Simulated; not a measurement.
AcAs in the zincblende structure

Level of theory: DFT, HSE06, scalar-relativistic, no spin polarisation; plane waves to 600 eV with PAW datasets, Γ-centred 4×4×4 mesh, 0.05 eV Gaussian smearing; PAW files: the program's generated set soft_2.

```cif
data_structure
_symmetry_space_group_name_H-M 'F-43m'
_symmetry_Int_Tables_number 216
_cell_length_a 7.0430
_cell_length_b 7.0430
_cell_length_c 7.0430
_cell_angle_alpha 90.000
_cell_angle_beta 90.000
_cell_angle_gamma 90.000
_cell_volume 349.37
loop_
_atom_site_label
_atom_site_type_symbol
_atom_site_symmetry_multiplicity
_atom_site_Wyckoff_symbol
_atom_site_fract_x
_atom_site_fract_y
_atom_site_fract_z
_atom_site_occupancy
Ac1 Ac 4 a 0.00000 0.00000 0.00000 1
As1 As 4 d 0.25000 0.25000 0.75000 1
```

This is a trial structure made by placing the elements on a prototype's sites, so it needn't be the stable form.

The volume is at zero pressure for this level.

The run used a cell of 2 atoms; the mesh refers to it.

```yaml
Volume: 43.67 Å³/atom
Band_gap: 1.76 eV
Smallest_direct_gap: 2.08 eV
f_electrons_orthogonalised_atomic_orbitals: Ac 0.32
Pressure_derivative_B0′: 3.8
```

Q: Estimate the bulk modulus (Birch–Murnaghan) at this level of theory (HSE06).

A: 40 GPa.

Formal charges Ac³⁺, As³⁻ balance and leave closed shells on every ion, so a band insulator is expected, and the gap is 1.76 eV.

Within 0.6 eV of the edges the projected states are 71 % As 4p at the top of the valence band and 81 % Ac 6d at the bottom of the conduction band. The valence edge mixes anion p with metal states, so the bond is partly covalent and the gap isn't a plain transfer from As to Ac.

Spin–orbit coupling, which matters for such heavy elements, is left out. Pressures of hybrids are less tightly converged.

Run times: 5 of the runs behind this (HSE06 single point; inputs of 2 atoms) took 2.9 to 24 min of wall time each (median 3 min), on 4 threads of Arm Neoverse N1. Launch command: `dft run input.yaml --threads 4 --pin off --max-ram 6144MiB --backend cpu --events-out ev --progress --plain --runs-dir out`. The hosts were shared with other jobs. The program was a development build.
